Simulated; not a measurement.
**Is this Li₂Ca₃Ru stable against decomposition?**

Theory: DFT PBE, scalar-relativistic, plane waves, PAW. Settings: cutoff 420 eV, Γ-centred meshes spaced at most about 0.3 Å⁻¹, and about 0.25 Å⁻¹ or finer for metals (2π included), Gaussian smearing. No spin polarisation.

Formation energies are uncorrected and refer to the elements' standard structures at the same level.

All energies are static (0 K, no zero-point motion).

The competitors are the elements and 3 reference phases of this chemical system (from databases or known types: Li2Ca, Li3Ca, LiCa3), relaxed at the same level; other known phases may be missing.

The candidate was reached from: Li2PrO3 type (Cmmm).

```
CELL_PARAMETERS angstrom
2.78054 -9.72407 0.00000
2.78054 9.72407 0.00000
0.00000 0.00000 3.42570
ATOMIC_POSITIONS crystal
Li 0.71219 0.28781 0.50000
Li 0.28781 0.71219 0.50000
Ca 0.50000 0.50000 0.00000
Ca 0.88818 0.11182 0.50000
Ca 0.11182 0.88818 0.50000
Ru 0.00000 0.00000 0.00000
```

Task: Into what would it decompose?

Result: Its formation energy is 0.240 eV/atom. The lowest competing mixture at this composition is this:

```tsv
phase	space group	source	share of atoms	ΔE_f (eV/atom)
Ca	-	element	0.3333	0.000
Ru	-	element	0.1667	0.000
Li2Ca	P6_3/mmc (No. 194)	Materials Project	0.5000	-0.020
```

The mixture lies at -0.010 eV/atom, and the candidate lies 0.25 eV/atom above it. The candidate matches no cell in the subsets of the Crystallography Open Database and the Materials Project at hand. A phase this far over the hull is unlikely to be made.
